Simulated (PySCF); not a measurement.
A molecule has these computed properties:

| Property | Result |
|---|---|
| orbital gap (B3LYP/def2-TZVP, PySCF; gas phase, geometry PBE0-D3(BJ)/def2-SVP) | 5.88 eV |
| mean static polarisability (PBE/def2-TZVP, PySCF; gas phase, geometry PBE0-D3(BJ)/def2-SVP) | 52.1 bohr³ |
| dipole moment (B3LYP/def2-TZVP, PySCF; gas phase, geometry PBE0-D3(BJ)/def2-SVP) | 2.15 D |
| dipole moment (PBE/def2-TZVP, PySCF; gas phase, geometry PBE0-D3(BJ)/def2-SVP) | 2.20 D |
| mean static polarisability (B3LYP/def2-TZVP, PySCF; gas phase, geometry PBE0-D3(BJ)/def2-SVP) | 50.8 bohr³ |
| highest occupied level (PBE/def2-TZVP, PySCF; gas phase, geometry PBE0-D3(BJ)/def2-SVP) | -5.85 eV |
| highest occupied level (B3LYP/def2-TZVP, PySCF; gas phase, geometry PBE0-D3(BJ)/def2-SVP) | -7.27 eV |
| orbital gap (PBE/def2-TZVP, PySCF; gas phase, geometry PBE0-D3(BJ)/def2-SVP) | 3.78 eV |

Identify it.
A) C4H3FO2 (SMILES O=C1C=C(F)OC1)
B) C2H6F2Si (SMILES C[Si@H](F)CF)
C) C6H6O (SMILES C1=CC=COC=C1)
D) C3H7BF2O (SMILES CC[C@@H](F)B(O)F)

A, C4H3FO2 (SMILES O=C1C=C(F)OC1). The others differ: C6H6O (SMILES C1=CC=COC=C1) has dipole moment 1.21 D (PBE/def2-TZVP, PySCF; gas phase, geometry PBE-D3(BJ)/def2-SVP) and mean static polarisability 74.4 bohr³ (PBE/def2-TZVP, PySCF; gas phase, geometry PBE-D3(BJ)/def2-SVP); C2H6F2Si (SMILES C[Si@H](F)CF) has orbital gap 6.65 eV (PBE/def2-TZVP, PySCF; gas phase, geometry ωB97X-D3(BJ)/def2-SVP) and orbital gap 8.64 eV (B3LYP/def2-TZVP, PySCF; gas phase, geometry ωB97X-D3(BJ)/def2-SVP); C3H7BF2O (SMILES CC[C@@H](F)B(O)F) has orbital gap 6.45 eV (PBE/def2-TZVP, PySCF; gas phase, geometry B3LYP-D3(BJ)/def2-SVP) and highest occupied level -7.13 eV (PBE/def2-TZVP, PySCF; gas phase, geometry B3LYP-D3(BJ)/def2-SVP).
